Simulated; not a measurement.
Input file for the program:

Input:
```yaml
crystal:
  lattice:
    - [1.3417444492, 0.7746565189, 4.1907327111]
    - [-1.3417444492, 0.7746565189, 4.1907327111]
    - [0.0, -1.5493130379, 4.1907327111]
  atoms:
    - { symbol: Cu, position: [0.0, 0.0, 0.0] }
    - { symbol: Pt, position: [0.5, 0.5, 0.5] }
kpoints:
  mp_grid: { grid: [18, 18, 18] }
  band_path:
    path:
      - [[0.0, 0.0, 0.0], [0.5, 0.5, 0.5], [0.8105536765, 0.1894463235, 0.5]]  # Γ-T-H_2
      - [[0.5, -0.1894463235, 0.1894463235], [0.5, 0.0, 0.0], [0.0, 0.0, 0.0], [0.3447231617, -0.3447231617, 0.0]]  # H_0-L-Γ-S_0
      - [[0.6552768383, 0.0, 0.3447231617], [0.5, 0.0, 0.5], [0.0, 0.0, 0.0]]  # S_2-F-Γ
    npoints: 16
basis: { xc_grid: 2 }
hamiltonian:
  xc: lda
  pseudopotentials: { kind: paw }
scf:
  n_extra_bands: 8
  convergence: { dr2_threshold: 0.0000000001 }
  occupations: { method: gaussian, width: 0.1 }
checkpoint: { write: metal.run }
output:
  forces: true
  stress: true
  eigenvalues: true
  cutoff_correction: 700 eV
  dos:
    e_range: [-15.0, 12.0]
    de: 0.05
    nscf_kmesh: { grid: [27, 27, 27] }
    projected: { site_lists: { cell: [Cu, Pt] } }
```

Output (shortened):

```
basis.fft_grid_basis auto: the FFT boxes are laid along the combinations [[1, 0, -1], [0, 1, -1], [0, 0, 1]] of the cell's own vectors, 2.683, 2.683 and 4.468 …
Pseudopotential: Cu, paw, valence charge 19
Pseudopotential: Pt, paw, valence charge 18
Functional definition: SPW92
Crystal: 2 atoms, lattice volume = 26.135 Å³
Basis set: ecut = 420 eV, 525 PW (Γ), FFT grids on a1−a3, a2−a3, a3, exchange–correlation on 36×36×60 points (8 copies of the dense FFT grid, shifted against one another)
Bands: 27, of which v1, the nominal top of the filled ones, is band 19 counted from 1 (18 counted from 0)
Symmetry: 12 space group operations
Space group: R-3m (ITA 166), of the structure as read, at distance tolerance 3.0e-5 Å
k-points: 580 of 5832
SCF iter   1: F=—  HF=-18801.009002 eV  |F-HF|=—  |Δ(HF+E_count)|=         —  Δρ=1.39e-2  dr2=3.34e-2  ethr=1.77e-3  ⟨swp⟩=5.0  Hψ=63139  notcnv=0  defer=175
preconditioner: auto → Kerker (q_TF=auto, 2.891 Å⁻¹)
SCF iter   2: F=—  HF=-18801.001468 eV  |F-HF|=—  |Δ(HF+E_count)|=   7.53e-3  Δρ=4.89e-3  dr2=1.22e-2  ethr=9.04e-5  ⟨swp⟩=2.1  Hψ=26693  notcnv=0  defer=751
SCF iter   3: F=—  HF=-18800.999974 eV  |F-HF|=—  |Δ(HF+E_count)|=   1.49e-3  Δρ=2.57e-3  dr2=3.94e-3  ethr=3.29e-5  ⟨swp⟩=1.0  Hψ=14256  notcnv=0  defer=751
SCF iter   4: F=—  HF=-18800.999106 eV  |F-HF|=—  |Δ(HF+E_count)|=   8.68e-4  Δρ=7.35e-4  dr2=3.63e-4  ethr=1.06e-5  ⟨swp⟩=1.0  Hψ=14284  notcnv=0  defer=751
SCF iter   5: F=—  HF=-18800.999009 eV  |F-HF|=—  |Δ(HF+E_count)|=   9.71e-5  Δρ=1.86e-4  dr2=1.40e-5  ethr=9.81e-7  ⟨swp⟩=1.1  Hψ=14923  notcnv=0  defer=751
SCF iter   6: F=—  HF=-18800.999007 eV  |F-HF|=—  |Δ(HF+E_count)|=   2.31e-6  Δρ=2.64e-5  dr2=1.17e-7  ethr=3.77e-8  ⟨swp⟩=2.6  Hψ=21648  notcnv=0  defer=751
SCF iter   7: F=—  HF=-18800.999007 eV  |F-HF|=—  |Δ(HF+E_count)|=   7.80e-7  Δρ=1.86e-5  dr2=7.37e-8  ethr=3.18e-10  ⟨swp⟩=2.0  Hψ=25038  notcnv=0  defer=751
SCF iter   8: F=—  HF=-18800.999007 eV  |F-HF|=—  |Δ(HF+E_count)|=   1.29e-9  Δρ=4.26e-6  dr2=3.72e-9  ethr=1.99e-10  ⟨swp⟩=2.2  Hψ=17518  notcnv=0  defer=751
SCF iter  10: F=-18800.999007 eV  HF=-18800.999007 eV  |F-HF|=7.28e-12  |Δ(HF+E_count)|=  4.73e-11  Δρ=2.12e-7  dr2=9.28e-12  ethr=1.00e-12  ⟨swp⟩=8.0  Hψ=66304  notcnv=0
SCF 1 converged in 10 iterations: F = -18800.999007 eV  dr2 = 9.28e-12
NSCF: frozen V_eff on 115 k-points
NSCF: frozen V_eff on 1834 k-points
SCF converged after 10 iterations
Free energy (F): -18800.999007 eV
Harris-Foulkes:  -18800.999007 eV  (|F-HF|=7.28e-12)
Internal energy: -18800.992063 eV  (E = F + TS)
E sigma→0 (E₀):  -18800.995535 eV
Entropy (-TS):   -0.006945 eV (-3.472 meV/atom)
Estimated correction to a cutoff of 700 eV: -0.003573 eV
Fermi energy:    20.727482 eV
--- Per-component energies (eV) ---
  E_band       = -453.602778
  E_kinetic    = 941.406058
  E_local      = -5531.428139  (includes V_loc(G=0)·N_el)
  E_nonlocal   = 603.492630
  E_hartree    = 2351.914556
  E_xc         = -350.597476
  E_vxc        = -419.735740  (∫ρ·V_xc dr)
  E_paw        = -10773.174344  (= ΣΔE_a)
  E_vpaw       = -751.167203  (= ΣTr[D̂ρ^β])
  E_aug_tail   = 0.000357  (compensation charges beyond the density's cutoff)
  E_ewald      = -6043.519234
  E_core_change = 0.913530  (= ΣΔE_core)
  E_smearing   = -0.006945  (= −TS)
  E_closure    =  0.000000  (closes the sum)
  Σ components = -18800.999007   (vs F -18800.999007, Δ=0.00e0)
  [band-id]    e_kinetic+e_local+e_nonlocal+2·e_hartree+e_vxc+e_vpaw+e_augmentation_tail = -453.602924   (vs E_band -453.602778, Δ=-1.46e-4)
--- Forces (eV/Å), atoms counted from 1 ---
  atom   1  Cu     0.00000000     0.00000000     0.00000000
  atom   2  Pt     0.00000000     0.00000000     0.00000000
  max |Σ_I F_I| component: 0.0 eV/Å
--- Stress (GPa, compression-positive) ---
       -0.003472       0.000000       0.000000
        0.000000      -0.003472       0.000000
        0.000000       0.000000       0.008650
  P = ⅓ Tr σ = 0.0006 GPa (0.006 kbar)
--- Band table (eV; the first three rows and the last of 580) ---
  k-point 0: bands = ["-90.6766", "-77.8986", "-48.5398", "-48.4593", "-48.4593", "-31.8902", "-31.8489", "-31.8489", "10.5886", "14.1164", "16.7835", "16.7835", "17.7460", "17.7460", "17.9405", "18.8711", "18.8711", "20.3853", "20.3853", "20.4741", …
  k-point 1: bands = ["-90.6764", "-77.8976", "-48.5397", "-48.4608", "-48.4597", "-31.8882", "-31.8649", "-31.8528", "10.7067", "14.2001", "16.7179", "16.8667", "17.6906", "17.7691", "17.9609", "18.8317", "18.8837", "19.5323", "20.3499", "21.4240", …
  k-point 2: bands = ["-90.6760", "-77.8944", "-48.5391", "-48.4649", "-48.4608", "-31.9109", "-31.8824", "-31.8640", "11.0524", "14.4398", "16.5426", "17.1046", "17.5057", "17.8385", "18.0192", "18.6622", "18.8668", "18.9265", "20.2481", "22.4491", …
  k-point 579: bands = ["-90.6765", "-77.8987", "-48.5391", "-48.4593", "-48.4593", "-31.8938", "-31.8490", "-31.8490", "11.9322", "14.0055", "16.6779", "17.0562", "17.0562", "17.7596", "18.1555", "18.1555", "18.6880", "18.6880", "19.6351", "19.6351", …
```

Cost: roughly 80 core-seconds on shared cores.

The first step of the workflow began from a Materials Project structure, measured or hypothetical; the Crystallography Open Database copy checked does not list it. With Cu and Pt taken as one species the cell is close to the higher symmetry Fm-3m, so it may be an ordered model of a mixed-site phase. Its standing as an ambient phase is unchecked. The LDA relaxation kept the symmetry of its start; of distortions, only those at the zone centre were tested. The run is not spin-polarised. Scalar-relativistic: spin–orbit coupling is off unless named, which matters more the heavier the elements.

Potentials: the later of the program's two PAW sets.

The program is a plane-wave DFT code.
